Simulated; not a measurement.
BaCdAsF:
```cif
data_As2Ba2Cd2F2
_chemical_formula_sum 'Ba2 Cd2 As2 F2'
_space_group_name_H-M_alt 'P4/nmm :1'
_space_group_IT_number 129
_space_group_name_Hall 'P 4ab 2ab -1ab'
_cell_length_a 4.42533
_cell_length_b 4.42533
_cell_length_c 9.58429
_cell_angle_alpha 90.000
_cell_angle_beta 90.000
_cell_angle_gamma 90.000
loop_
_space_group_symop_operation_xyz
  'x, y, z'
  '-y+1/2, x+1/2, z'
  '-x, -y, z'
  'y+1/2, -x+1/2, z'
  'x+1/2, -y+1/2, -z'
  '-y, -x, -z'
  '-x+1/2, y+1/2, -z'
  'y, x, -z'
  '-x+1/2, -y+1/2, -z'
  'y, -x, -z'
  'x+1/2, y+1/2, -z'
  '-y, x, -z'
  '-x, y, z'
  'y+1/2, x+1/2, z'
  'x, -y, z'
  '-y+1/2, -x+1/2, z'
loop_
_atom_site_label
_atom_site_type_symbol
_atom_site_symmetry_multiplicity
_atom_site_Wyckoff_symbol
_atom_site_fract_x
_atom_site_fract_y
_atom_site_fract_z
_atom_site_occupancy
Ba1 Ba 2 c 0.50000 0.00000 0.15322 1
Cd1 Cd 2 b 0.50000 0.50000 0.50000 1
As1 As 2 c 0.00000 0.50000 0.32392 1
F1 F 2 a 0.00000 0.00000 0.00000 1
```

Relaxed at zero pressure with DFT-r²SCAN with PAW potentials.

Problem. The volume is raised by 3 % and shape and atoms relax at that volume. What pressure results, and how do the axes share the change?

Solution. -1.3 GPa; a 0.7 %, b 0.7 %, c 1.5 %; the energy rises by 3 meV/atom.

Problem. The gap sampled on the k-mesh is 1.32 eV before. And after?

Solution. 1.32 eV.

Problem. Give the new structure.

Solution. 
Space group P4/nmm, origin choice 1 (No. 129); a = b = 4.4573 Å, c = 9.7308 Å, α = β = γ = 90.00°

```json
[
 {"atom": "Ba", "site": "2c", "symmetry": "4mm", "x": "0.5000", "y": "0.0000", "z": "0.1520"},
 {"atom": "Cd", "site": "2b", "symmetry": "-4m2", "x": "0.5000", "y": "0.5000", "z": "0.5000"},
 {"atom": "As", "site": "2c", "symmetry": "4mm", "x": "0.0000", "y": "0.5000", "z": "0.3262"},
 {"atom": "F", "site": "2a", "symmetry": "-4m2", "x": "0.0000", "y": "0.0000", "z": "0.0000"}
]
```

The phase is kept; no other phase was compared at this pressure.

The first step of the workflow began from a Materials Project structure, measured or hypothetical; the Crystallography Open Database copy checked does not list it. Whether it is the stable phase at ambient conditions was not checked. The cell was relaxed with r²SCAN under the symmetry of its start; its stability against distortions is not shown here. Spin–orbit coupling is left out wherever it is not named.

Potentials: the later of the program's two PAW sets.
